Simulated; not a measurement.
### Question
MoIr (L1₀ or tetragonal B2, P4/mmm) is relaxed with DFT-PBEsol with PAW potentials. What lattice parameters of the conventional cell result?

### Answer
a = 2.736 Å, c = 3.883 Å.

The start of the workflow was typed in or built on a structure type; neither database checked (COD, Materials Project) lists it. COD files the formula under space group No. 51. Its standing as an ambient phase is unchecked. The PBEsol relaxation kept the symmetry of its start; its stability against distortions is not shown here. The run is not spin-polarised. Axis ratios of metals converge slowly with the k-mesh, so a and c are less sure than the volume. Scalar-relativistic: spin–orbit coupling is off unless named, which matters more the heavier the elements.

Potentials: the earlier of the program's two PAW sets. The files were generated under PBE; for other functionals the program regenerates the frozen cores, and for LDA and PBEsol the local potential too.
